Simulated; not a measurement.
LaPd3 (Cu3Au type, Pm-3m) under volume change, DFT-PBE with PAW potentials, scaled uniformly.

```csv
V (Å³/atom),E − E(relaxed) (meV/atom),P (GPa)
17.225,63.0,13.01
17.793,26.3,7.88
18.361,6.2,3.59
18.929,0.0,0.00
19.497,5.5,-3.00
20.065,20.6,-5.49
20.632,43.9,-7.58
```

**Question.** What does a third-order Birch–Murnaghan fit give for V₀, B₀ and B′?

**Answer.** V₀ = 18.93 Å³/atom, B₀ = 109 GPa, B′ = 5.0.

The first step of the workflow began from a Materials Project structure, measured or hypothetical; the Crystallography Open Database files this formula in space group No. 221, but the cells were not matched. Its standing as an ambient phase is unchecked. The cell was relaxed with PBE under the symmetry of its start; of distortions, only those at the zone centre were tested. No spin polarisation was allowed. Spin–orbit coupling is left out wherever it is not named.

Potentials: the later of the program's two PAW sets.
